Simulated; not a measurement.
The calculation used DFT PBE, scalar-relativistic, plane waves, PAW. Settings: cutoff 420 eV, Γ-centred meshes spaced at most about 0.3 Å⁻¹, and about 0.25 Å⁻¹ or finer for metals (2π included), Gaussian smearing. No spin polarisation in the final relaxations.

Temperature and zero-point effects are left out. All come from trial cells, and lower structures may exist.

Question: Which of these relaxed structures of CoSiW is the lowest in energy?
A. Space group P2/m (No. 10), monoclinic, a = 2.736 Å, b = 4.013 Å, c = 7.233 Å, β = 96.9°. Co has 3 Si at 2.34–2.38 Å, 1 Co at 2.57 Å, 4 W at 2.60–2.70 Å and 2 Co at 2.74 Å; Si on its first site is surrounded by 2 Co at 2.34 Å, 4 W at 2.63 Å, 2 Si at 2.74 Å and 4 W at 2.88 Å; Si on its second site is surrounded by 4 Co at 2.38 Å, 2 W at 2.60 Å, 2 Si at 2.74 Å and 2 W at 2.78 Å; W has 4 Co at 2.60–2.70 Å, 6 Si at 2.60–2.88 Å, 3 W at 2.61–2.74 Å and 1 W at 3.39 Å.
B. Space group P4/mmm (No. 123), tetragonal, a = 3.370 Å, c = 4.251 Å. Around Co lie 2 Si at 2.13 Å and 4 W at 2.38 Å; around Si lie 2 Co at 2.13 Å; W is surrounded by 4 Co at 2.38 Å, 8 Si at 3.19 Å and 4 W at 3.37 Å.
C. Space group P4/nmm (No. 129), tetragonal, a = 3.444 Å, c = 6.597 Å. Co is surrounded by 4 Si at 2.28 Å and 5 W at 2.54–2.65 Å; Si is surrounded by 4 Co at 2.28 Å, 4 Si at 2.44 Å and 4 W at 3.08 Å; around W lie 5 Co at 2.54–2.65 Å, 4 W at 2.85 Å, 4 Si at 3.08 Å and 4 W at 3.44 Å.

Answer: A. It has space group P2/m (No. 10); the next, C, with space group P4/nmm (No. 129), lies 82 meV/atom higher. Counting Si atoms around Co and W (those within 1.25 times the shortest such distance or 1.15 times the sum of covalent radii), the lowest has Co 3, W 6 and the next has Co 4, W 4. The next holds Si–Si nets (shortest 2.44 Å); in the lowest the shortest Si–Si distance is 2.74 Å, near bonding range too.

Spin–orbit coupling, which can matter for W, is left out. Trial moments died out on the coarse mesh in P2/m, P4/nmm and P4/mmm; another magnetic start might hold. Cells relaxed within their symmetry can be saddle points. The P2/m cell of CoSiW came from shaking the P4/mmm one. Some types were kept out of the candidates beforehand, so the set may lack a known form.

Wall time of the runs with 3 to 6 atoms in the input, where recorded: PBE single point (4 runs), 12 to 40 s each; PBE cell relaxation (3 runs), 60 s to 5.7 min each. They ran on one thread of Intel Xeon Platinum 8259CL (Skylake/Cascade Lake). Launch command: `dft run input.yaml --threads 1 --pin off --max-ram 2560MiB --backend cpu --events-out ev --progress --plain --runs-dir out`. Each time covers all that its run computed. The hosts were shared with other jobs. The program was a development build.
